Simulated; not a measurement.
# The Cs–Ba system

Method: DFT PBE, scalar-relativistic, plane waves, PAW. All cells share a 420 eV cutoff and Γ-centred k meshes spaced at most about 0.3 Å⁻¹ (about 0.25 or finer for metals, 2π included). No spin polarisation.

Formation energies are uncorrected and refer to the elements' standard structures at the same level.

These are static total energies at zero pressure.

Database cells and invented structures were relaxed alike (other known phases may be missing); the table has the lowest at each composition. The lowest database cells of Cs (-0.003) and Ba (-0.001) lie slightly below the reference, and the hull starts from those values.

| phase | lowest structure | reached from | V (Å³/atom) | ΔE_f (eV/atom) | above hull (eV/atom) | gap on mesh (eV) |
| --- | --- | --- | --- | --- | --- | --- |
| Cs3Ba | I4/mmm (No. 139) | TiAl3 (D0_22) type (I4/mmm) | 99.1 | 0.153 | 0.156 | 0.00 |
| Cs2Ba | Fm-3m (No. 225) | random cell | 123.2 | 0.392 | 0.395 | 0.00 |
| CsBa | P4/mmm (No. 123) | CuAu (L1_0) type (P4/mmm) | 82.9 | 0.186 | 0.188 | 0.00 |
| CsBa2 | Fd-3m (No. 227) | cubic Laves (C15) type (Fd-3m) | 81.5 | 0.168 | 0.169 | 0.00 |
| CsBa3 | P6_3/mmc (No. 194) | Ni3Sn (D0_19) type (P6_3/mmc) | 72.4 | 0.150 | 0.151 | 0.00 |

No compound lies below the elements; the nearest is CsBa3 at 0.150 eV/atom.

CsBa3 in this cell would release 151 meV/atom by parting into 25.0 % Cs + 75.0 % Ba (shares of atoms). Cs3Ba in this cell would release 156 meV/atom by parting into 75.0 % Cs + 25.0 % Ba (shares of atoms). CsBa2 in this cell would release 169 meV/atom by parting into 33.3 % Cs + 66.7 % Ba (shares of atoms). Some candidate types were left out of the draw beforehand, so a known form may be missing.
